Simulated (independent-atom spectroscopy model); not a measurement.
X-ray reflectivity of AlN / WSe₂ / Zr / SrTiO₃

Simulated: specular X-ray reflectivity by Parratt recursion with Névot-Croce roughness and Henke factors; no beam divergence or background; θ is the grazing angle of incidence, not 2θ. Photon energy 17479.3 eV; layers from the top.

| layer | density (g/cm³) | thickness (nm) | roughness of its top (nm) |
| --- | --- | --- | --- |
| AlN | 2.86 | 29.9 | 0.19 |
| WSe₂ | 8.05 | 7.93 | 0.85 |
| Zr | 5.62 | 9.1 | 0.61 |
| SrTiO₃ | 5.12 | substrate | 0.58 |

| θ (°) | log₁₀ R |
| --- | --- |
| 0.06 | 0.00 |
| 0.07 | 0.00 |
| 0.08 | 0.00 |
| 0.09 | 0.00 |
| 0.1 | 0.00 |
| 0.11 | -0.01 |
| 0.12 | -0.06 |
| 0.13 | -0.13 |
| 0.14 | -0.09 |
| 0.15 | -0.30 |
| 0.16 | -0.68 |
| 0.17 | -0.59 |
| 0.18 | -0.56 |
| 0.19 | -0.73 |
| 0.2 | -1.12 |
| 0.21 | -1.37 |
| 0.22 | -1.22 |
| 0.23 | -1.22 |
| 0.24 | -1.45 |
| 0.25 | -1.99 |
| 0.26 | -2.82 |
| 0.27 | -2.40 |
| 0.28 | -2.18 |
| 0.29 | -2.24 |
| 0.3 | -2.48 |
| 0.31 | -2.79 |
| 0.32 | -3.16 |
| 0.33 | -3.87 |
| 0.34 | -3.58 |
| 0.35 | -2.86 |
| 0.36 | -2.58 |
| 0.37 | -2.56 |
| 0.38 | -2.81 |
| 0.39 | -3.50 |
| 0.4 | -3.51 |
| 0.41 | -2.89 |
| 0.42 | -2.70 |
| 0.43 | -2.78 |
| 0.44 | -3.16 |
| 0.45 | -4.17 |

The reflectivity stays below one half from 0.16° on. Away from its ends the grid shows 6 minima deeper than 0.02 in log₁₀ R, and log₁₀ R is -4.2 at 0.45°.
